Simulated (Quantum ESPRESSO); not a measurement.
```
CELL_PARAMETERS angstrom
      5.28435     0.00000     0.00000
      0.00000     4.88297     0.00000
     -0.12819     0.00000     5.74318
ATOMIC_POSITIONS crystal
  Sc 0.78096 0.50973 0.67074
  Sc 0.21904 0.49027 0.32926
  Sc 0.21904 0.00973 0.82926
  Sc 0.78096 0.99027 0.17074
  O  0.08180 0.27449 0.60024
  O  0.91820 0.72551 0.39976
  O  0.91820 0.77449 0.89976
  O  0.08180 0.22551 0.10024
  F  0.42543 0.77436 0.11508
  F  0.57457 0.22564 0.88492
  F  0.57457 0.27436 0.38492
  F  0.42543 0.72564 0.61508
```
The geometry is a computed Materials Project entry, not a measured one. It is ScOF in P2₁/c; whether this form has been observed was not checked. Stability against distortions was not tested. Forces on the atoms reach 0.12 eV/Å at this level. The run has no spin polarisation.

A lattice sum over point charges, one formal value an element (Sc +3, O -2, F -1), with no Sternheimer factor, costs far less than a self-consistent run. Taken along the main axis of each site's self-consistent tensor, it gives:

| site | V along that axis, point charges (a.u.) |
|---|---|
| Sc (atoms 1, 2, 3, 4) | 0.012 |
| O (atoms 5, 6, 7, 8) | -0.110 |
| F (atoms 9, 10, 11, 12) | -0.090 |

Q: How do the values of PBE PAW (JTH datasets; density from pw.x of a modified build of Quantum ESPRESSO, gradients reconstructed from it by a script) compare?

A: 
```csv
site,"Vzz, PAW (a.u.)",PAW over point charges
Sc,0.202,17
O,-0.103,0.9
F,-0.449,5.0
```
  Cores are frozen. Against all-electron runs on small test molecules, this scheme's |Vzz| missed by −11 % on Sc, −2 to +6 % on O, −6 to +4 % (−29 % in KF) on F.
